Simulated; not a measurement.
Data sheet: SiMo₂C (DFT)

SiMo₂C:
```xyz
8
Lattice="3.1061 0.0000 0.0000 -1.5530 2.6899 0.0000 0.0000 0.0000 12.2610" Properties=species:S:1:pos:R:3 pbc="T T T"
Si     1.5530     0.8966     3.0652
Si     0.0000     1.7933     9.1957
Mo     1.5530     0.8966    11.1149
Mo     0.0000     1.7933     1.1461
Mo     0.0000     1.7933     4.9844
Mo     1.5530     0.8966     7.2766
C      0.0000     0.0000     0.0000
C      0.0000     0.0000     6.1305
```

Space group P6_3/mmc (No. 194); conventional cell a = b = 3.106 Å, c = 12.261 Å, α = β = 90.00°, γ = 120.00°.

Method: r²SCAN (plane waves, PAW). Structure relaxed to zero pressure with the same functional. Other levels are named where they apply.

Cell and energy:

```yaml
volume_per_atom: 12.81 Å³
density: 7.52 g/cm³
Formation energy from the elements (no fitted shifts): -0.098 eV/atom
```

Electronic structure:

```yaml
electronic_character: metallic (no gap)
Density of states at the Fermi level: 0.60 states/eV per atom (mean over ±0.08 eV)
Gap with spin–orbit coupling: none (metallic)
```

Mechanics:

```yaml
Bulk modulus (Birch–Murnaghan fit): 231 GPa
Pressure derivative B′: 3.6
Elastic constants (relaxed ions, GPa): C11 = 320, C12 = 155, C13 = 211, C33 = 348, C44 = 142
mechanical_stability: stable (all eigenvalues of C positive)
hill_bulk_and_shear_moduli: 236 and 94.1 GPa
Young's modulus: 249 GPa
Poisson's ratio: 0.32
debye_temperature_from_the_elastic_constants: 504 K
```

Charges:

```yaml
bader_charges: Si -0.41, Mo +0.94, C -1.47 e
```

The start of the workflow was typed in or built on a structure type; neither database checked (COD, Materials Project) lists it. Whether it is the stable phase at ambient conditions was not checked. The cell was relaxed with r²SCAN under the symmetry of its start; its stability against distortions is not shown here. The run is not spin-polarised. As this level gives no gap, shear constants depend on the k-mesh and smearing (Fermi–Dirac, 0.1 eV here). The references are the lowest solids computed at this level, not always the standard phases. Spin–orbit coupling is left out wherever it is not named.

Potentials: the later of the program's two PAW sets.
